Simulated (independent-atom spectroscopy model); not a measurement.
X-ray fluorescence of RbGeCl₃

Material: RbGeCl₃, density 2.846 g/cm³ (from a cell in the Crystallography Open Database). Simulated primary fluorescence of a thick homogeneous sample (Sherman equation, xraylib cascade cross sections); no secondary enhancement or detector response. Only a fixed set of main lines is modelled (Kα, Kβ; from Sc Lℓ, Lη, Lα, Lβ1-4,6,15, Lγ1-3; from Gd Mα and Mβ, which are rough), and Siegbahn partners within 80 eV are merged at their weighted mean. Lines under 1 keV or 0.3 % are left out.

Conditions: 15 keV photons, incidence 45°, take-off 45° from the surface.

```csv
energy (keV),assignment,relative intensity,depth (μm)
2.622,"Cl Kα1,2",0.46,2.2
9.876,"Ge Kα1,2",100.0,27
10.980,"Ge Kβ1,3",16.8,32
11.101,Ge Kβ2,0.37,32
```

The depth is the 1/e sampling depth of each line in this geometry.

No peak is listed for Rb: its lines are not excited, lie outside the range or fall under the cut.
